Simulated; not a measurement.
**¹¹⁹Sn Mössbauer parameters in Zn₄SnN₄**

Cell: a computed structure from the Materials Project (it need not be an observed phase), taken as it stands.

```cif
data_Zn4SnN4
_symmetry_space_group_name_H-M 'P-1'
_symmetry_Int_Tables_number 2
_cell_length_a 5.8659
_cell_length_b 5.9920
_cell_length_c 8.6971
_cell_angle_alpha 89.751
_cell_angle_beta 73.749
_cell_angle_gamma 88.985
loop_
_atom_site_label
_atom_site_type_symbol
_atom_site_symmetry_multiplicity
_atom_site_Wyckoff_symbol
_atom_site_fract_x
_atom_site_fract_y
_atom_site_fract_z
Zn1 Zn 2 i 0.7684 0.6561 0.8464
Zn3 Zn 2 i 0.2006 0.8698 0.9476
Zn5 Zn 2 i 0.1702 0.6541 0.4533
Zn7 Zn 2 i 0.4916 0.1366 0.3758
Sn Sn 2 i 0.7191 0.6166 0.2346
N11 N 2 i 0.4702 0.8061 0.4049
N13 N 2 i 0.8502 0.8002 0.0267
N15 N 2 i 0.5541 0.3243 0.1852
N17 N 2 i 0.0143 0.5060 0.6705
```

One atom of each set is listed.

Method: Kohn–Sham DFT, PBE, plane waves and PAW, scalar-relativistic, 420 eV cutoff, Γ-centred 5×5×4 k-points, Fermi–Dirac smearing 0.02 eV.

Isomer shifts (against SnO₂) follow from the electron density at the nucleus, δ = α(ρ − ρ₀), with α = 0.099 mm s⁻¹ a₀³ and ρ₀ = 183191.44 a₀⁻³ from a line fitted to 8 measured compounds at this level of theory (rms miss 0.12 mm/s). ΔE_Q = ½eQV_zz(1 + η²/3)^½ with Q = -0.132 b for the 23.9 keV state.

Q: Where do the absorption lines lie?

A: Sn (2 atoms a cell): δ = 0.96, |ΔE_Q| = 0.41 mm/s, a doublet at 0.75 and 1.17 mm/s.

Without spin–orbit coupling (the program notes it for Sn) the gradients can shift by some per cent, and by up to a factor of two, as the program warns. With a gap of 0.2 eV on this mesh, the gradients can still move by some per cent as the k-mesh gets denser.

The run behind this (18 atoms in its input) took 5 min of wall time on 2 threads of Intel Xeon at 2.5 GHz (Skylake/Cascade Lake), with a peak memory of 1.4 GiB. The command was `dft run input.yaml --threads 2 --pin off --max-ram 5120MiB --backend cpu --events-out ev --progress --plain --runs-dir out`. The host was shared with other jobs. The program was a development build.
